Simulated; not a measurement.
Input file for the program:

Input:
```yaml
crystal:
  lattice:
    - [5.1734979452, 0.0, 0.0]
    - [-2.5867489726, 4.480380647, 0.0]
    - [0.0, 0.0, 4.1892385212]
  atoms:
    - { symbol: Ga, position: [0.3333333333, 0.6666666667, 0.75] }
    - { symbol: Ga, position: [0.6666666667, 0.3333333333, 0.25] }
    - { symbol: Cu, position: [0.1652657579, 0.3305315158, 0.25] }
    - { symbol: Cu, position: [0.8347342421, 0.6694684842, 0.75] }
    - { symbol: Cu, position: [0.8347342421, 0.1652657579, 0.75] }
    - { symbol: Cu, position: [0.1652657579, 0.8347342421, 0.25] }
    - { symbol: Cu, position: [0.6694684842, 0.8347342421, 0.25] }
    - { symbol: Cu, position: [0.3305315158, 0.1652657579, 0.75] }
kpoints:
  mp_grid: { grid: [9, 9, 10] }
  band_path:
    path:
      - [[0.0, 0.0, 0.0], [0.5, 0.0, 0.0], [0.3333333333, 0.3333333333, 0.0], [0.0, 0.0, 0.0], [0.0, 0.0, 0.5], [0.5, 0.0, 0.5], [0.3333333333, 0.3333333333, 0.5], [0.0, 0.0, 0.5]]  # Γ-M-K-Γ-A-L-H-A
      - [[0.5, 0.0, 0.5], [0.5, 0.0, 0.0]]  # L-M
      - [[0.3333333333, 0.3333333333, 0.5], [0.3333333333, 0.3333333333, 0.0]]  # H-K
    npoints: 12
hamiltonian:
  xc: r2scan
  pseudopotentials: { kind: paw }
scf:
  n_extra_bands: 16
  convergence: { dr2_threshold: 0.0000000001 }
  occupations: { method: gaussian, width: 0.1 }
checkpoint: { write: metal.run }
output:
  forces: true
  stress: true
  eigenvalues: true
  cutoff_correction: 700 eV
  dos:
    e_range: [-15.0, 12.0]
    de: 0.05
    nscf_kmesh: { grid: [14, 14, 15] }
    projected: { site_lists: { cell: [Cu, Ga] } }
```

Output (shortened):

```
Pseudopotential: Ga, paw, valence charge 13
Pseudopotential: Cu, paw, valence charge 19
Functional definition: r2SCAN
Crystal: 8 atoms, lattice volume = 97.103 Å³
Basis set: ecut = 500 eV, 2439 PW (Γ), exchange–correlation on 160×160×128 points (64 copies of the dense FFT grid, shifted against one another)
Bands: 86, of which v1, the nominal top of the filled ones, is band 70 counted from 1 (69 counted from 0)
Symmetry: 24 space group operations
Space group: P63/mmc (ITA 194), of the structure as read, at distance tolerance 4.6e-5 Å
k-points: 72 of 810
SCF iter   1: F=—  HF=-47368.914790 eV  |F-HF|=—  |Δ(HF+E_count)|=         —  Δρ=3.52e-2  dr2=6.78e-1  dr2_τ=6.54e-3  ethr=1.77e-3  ⟨swp⟩=5.0  Hψ=20879  notcnv=0  defer=179
preconditioner: auto → Kerker (q_TF=auto, 2.900 Å⁻¹)
SCF iter   2: F=—  HF=-47368.862073 eV  |F-HF|=—  |Δ(HF+E_count)|=   5.27e-2  Δρ=1.17e-2  dr2=5.15e-2  dr2_τ=6.61e-3  ethr=4.84e-4  ⟨swp⟩=2.0  Hψ=10035  notcnv=0  defer=623
SCF iter   3: F=—  HF=-47368.816499 eV  |F-HF|=—  |Δ(HF+E_count)|=   4.56e-2  Δρ=8.03e-3  dr2=4.43e-2  dr2_τ=2.66e-4  ethr=3.68e-5  ⟨swp⟩=2.0  Hψ=11138  notcnv=0  defer=623
SCF iter   4: F=—  HF=-47368.806708 eV  |F-HF|=—  |Δ(HF+E_count)|=   9.79e-3  Δρ=1.63e-3  dr2=1.70e-3  dr2_τ=5.26e-5  ethr=3.16e-5  ⟨swp⟩=1.2  Hψ=7173  notcnv=0  defer=623
SCF iter   5: F=—  HF=-47368.806270 eV  |F-HF|=—  |Δ(HF+E_count)|=   4.39e-4  Δρ=8.21e-4  dr2=2.03e-4  dr2_τ=7.13e-6  ethr=1.21e-6  ⟨swp⟩=2.0  Hψ=8595  notcnv=0  defer=623
SCF iter   6: F=—  HF=-47368.807027 eV  |F-HF|=—  |Δ(HF+E_count)|=   7.57e-4  Δρ=3.42e-4  dr2=4.78e-5  dr2_τ=1.12e-6  ethr=1.45e-7  ⟨swp⟩=2.0  Hψ=10643  notcnv=0  defer=623
SCF iter   7: F=—  HF=-47368.807103 eV  |F-HF|=—  |Δ(HF+E_count)|=   7.64e-5  Δρ=7.01e-5  dr2=5.16e-6  dr2_τ=4.49e-8  ethr=3.41e-8  ⟨swp⟩=2.0  Hψ=10622  notcnv=0  defer=623
SCF iter   8: F=—  HF=-47368.807100 eV  |F-HF|=—  |Δ(HF+E_count)|=   3.44e-6  Δρ=2.16e-5  dr2=6.16e-7  dr2_τ=3.03e-9  ethr=3.69e-9  ⟨swp⟩=2.0  Hψ=8171  notcnv=0  defer=623
SCF iter  11: F=-47368.807100 eV  HF=-47368.807100 eV  |F-HF|=4.37e-11  |Δ(HF+E_count)|=  3.06e-10  Δρ=2.44e-7  dr2=6.19e-11  dr2_τ=4.05e-13  ethr=1.00e-12  ⟨swp⟩=8.7  Hψ=29251  notcnv=0
SCF 1 converged in 11 iterations: F = -47368.807100 eV  dr2 = 6.19e-11
NSCF: frozen V_eff on 111 k-points
NSCF: frozen V_eff on 192 k-points
SCF converged after 11 iterations
Free energy (F): -47368.807100 eV
Harris-Foulkes:  -47368.807100 eV  (|F-HF|=4.37e-11)
Internal energy: -47368.796215 eV  (E = F + TS)
E sigma→0 (E₀):  -47368.801657 eV
Entropy (-TS):   -0.010885 eV (-1.361 meV/atom)
Estimated correction to a cutoff of 700 eV: -0.006726 eV
Fermi energy:    16.382059 eV
--- Per-component energies (eV) ---
  E_band       = -2304.269126
  E_kinetic    = 2031.760670
  E_local      = -28102.899921  (includes V_loc(G=0)·N_el)
  E_nonlocal   = 3227.402135
  E_hartree    = 12574.453641
  E_xc         = -629.845769
  E_vxc        = -871.323080  (∫ρ·V_xc dr)
  E_paw        = -14077.573001  (= ΣΔE_a)
  E_vpaw       = -3798.848057  (= ΣTr[D̂ρ^β])
  E_aug_tail   = 0.000763  (compensation charges beyond the density's cutoff)
  E_vtau       = 60.730938  (kinetic-family band-sum trace: ∫τ·v_τ [+ j·A + Jᵃ·Aᵃ] dr)
  E_ewald      = -22388.981945
  E_core_change = -3.112788  (= ΣΔE_core)
  E_smearing   = -0.010885  (= −TS)
  E_closure    = 0.000000  (closes the sum)
  Σ components = -47368.807100   (vs F -47368.807100, Δ=0.00e0)
  [band-id]    e_kinetic+e_local+e_nonlocal+2·e_hartree+e_vxc+e_vpaw+e_augmentation_tail+e_vtau = -2304.269270   (vs E_band -2304.269126, Δ=-1.44e-4)
--- Forces (eV/Å), atoms counted from 1 ---
  atom   1  Ga     0.00000000     0.00000000     0.00000000
  atom   2  Ga     0.00000000     0.00000000     0.00000000
  atom   3  Cu     0.00000000     0.00003903     0.00000000
  atom   4  Cu     0.00000000    -0.00003903     0.00000000
  atom   5  Cu    -0.00003380     0.00001951     0.00000000
  atom   6  Cu     0.00003380    -0.00001951     0.00000000
  atom   7  Cu    -0.00003380    -0.00001951     0.00000000
  atom   8  Cu     0.00003380     0.00001951     0.00000000
  max |Σ_I F_I| component: 1.33e-17 eV/Å
--- Stress (GPa, compression-positive) ---
       -0.008285       0.000000       0.000000
        0.000000      -0.008285       0.000000
        0.000000       0.000000      -0.007323
  P = ⅓ Tr σ = -0.0080 GPa (-0.080 kbar)
--- Band table (eV; the first three rows and the last of 72) ---
  k-point 0: bands = ["-100.4921", "-100.4840", "-100.4840", "-100.4833", "-100.4796", "-100.4796", "-56.3541", "-56.3426", "-56.3426", "-56.3338", "-56.3338", "-56.3294", "-56.3294", "-56.3258", "-56.3223", "-56.3107", "-56.2975", "-56.2946", "-56.2946", …
  k-point 1: bands = ["-100.4919", "-100.4839", "-100.4839", "-100.4835", "-100.4797", "-100.4797", "-56.3528", "-56.3452", "-56.3452", "-56.3352", "-56.3352", "-56.3259", "-56.3257", "-56.3257", "-56.3217", "-56.3106", "-56.2982", "-56.2943", "-56.2943", …
  k-point 2: bands = ["-100.4913", "-100.4841", "-100.4836", "-100.4836", "-100.4800", "-100.4800", "-56.3492", "-56.3491", "-56.3491", "-56.3388", "-56.3388", "-56.3263", "-56.3200", "-56.3187", "-56.3187", "-56.3102", "-56.2999", "-56.2937", "-56.2937", …
  k-point 71: bands = ["-100.4851", "-100.4851", "-100.4844", "-100.4844", "-100.4818", "-100.4818", "-56.3484", "-56.3484", "-56.3420", "-56.3420", "-56.3254", "-56.3254", "-56.3192", "-56.3192", "-56.3016", "-56.3016", "-56.2957", "-56.2957", "-56.2841", …
```

Cost: very roughly 4 core-minutes on shared cores.

Space group P6_3/mmc. The workflow started from a Materials Project entry (that database holds measured and hypothetical structures alike); the Crystallography Open Database copy checked does not list it. With Ga and Cu taken as one species the structure is very nearly hexagonal close-packed, with a smaller cell, so it may be an ordered model of a mixed-site phase. Whether it is the stable phase at ambient conditions was not checked. The r²SCAN relaxation kept the symmetry of its start; its stability against distortions is not shown here. The run is not spin-polarised. Scalar-relativistic: spin–orbit coupling is off unless named, which matters more the heavier the elements.

Potentials: the later of the program's two PAW sets.

The program is a plane-wave DFT code.
